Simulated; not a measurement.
Total density of states per atom from DFT-PBEsol with PAW potentials, in 0.25 eV bins, energy from the valence-band maximum:

```
E (eV) | states/eV/atom
    -5.20 |  0.00
    -4.95 | #### 0.17
    -4.70 | ############## 0.67
    -4.45 | ############## 0.66
    -4.20 | ################ 0.74
    -3.95 | ############### 0.68
    -3.70 | ########### 0.50
    -3.45 | ################ 0.73
    -3.20 | ############# 0.60
    -2.95 | ############ 0.57
    -2.70 | ############# 0.62
    -2.45 | ############# 0.62
    -2.20 | ############## 0.66
    -1.95 | ############## 0.67
    -1.70 | ############### 0.70
    -1.45 | ############## 0.67
    -1.20 | ############ 0.57
    -0.95 | #################### 0.91
    -0.70 | ##################### 0.98
    -0.45 | ############################## 1.40
    -0.20 | ######################### 1.19
     0.05 | ## 0.09
     0.30 |  0.00
     0.55 |  0.00
     0.80 |  0.00
     1.05 |  0.00
     1.30 |  0.00
     1.55 |  0.00
     1.80 |  0.00
     2.05 |  0.00
     2.30 |  0.00
     2.55 |  0.02
     2.80 | #### 0.16
     3.05 | #### 0.21
     3.30 | ###### 0.26
     3.55 | ####### 0.34
     3.80 | ############## 0.67
     4.05 | ###### 0.28
     4.30 | #################### 0.94
     4.55 | ####### 0.32
     4.80 | ########## 0.47
     5.05 | ############# 0.61
     5.30 | ######### 0.42
     5.55 | ## 0.10
     5.80 |  0.00
     6.05 |  0.00
     6.30 |  0.00
     6.55 |  0.00
     6.80 |  0.00
     7.05 |  0.00
     7.30 | # 0.06
```

Q: Which compound is it?
(A) SrScO2F, P4/mmm (Sr on 1d, Sc on 1a, O on 2f, F on 1b)
(B) LiNbO3, R-3c (Li on 6a, Nb on 6b, O on 18e)
(C) SrTiO3, cubic perovskite
(D) Bi2SO2, P-3m1 (Bi on 2d, S on 1b, O on 2d)

A: B, LiNbO3, R-3c (Li on 6a, Nb on 6b, O on 18e). Top 1 eV of the valence band: O 2p 95 %. Bottom 1 eV of the conduction band: Nb 4d 84 %, O 2p 14 %. Projections are on Löwdin-orthogonalised atomic valence shells; empty p or d shells of many metals are not among them.

The workflow started from a Materials Project entry (that database holds measured and hypothetical structures alike); the Crystallography Open Database files this formula in space group No. 167, but the cells were not matched. It is not the phase usual at ambient conditions (space group No. 161). The cell was relaxed with PBEsol under the symmetry of its start; whether a distortion lowers the energy is not shown. No spin polarisation was allowed. Spin–orbit coupling is left out wherever it is not named.

Potentials: the earlier of the program's two PAW sets. The files were generated under PBE; for other functionals the program regenerates the frozen cores, and for LDA and PBEsol the local potential too.
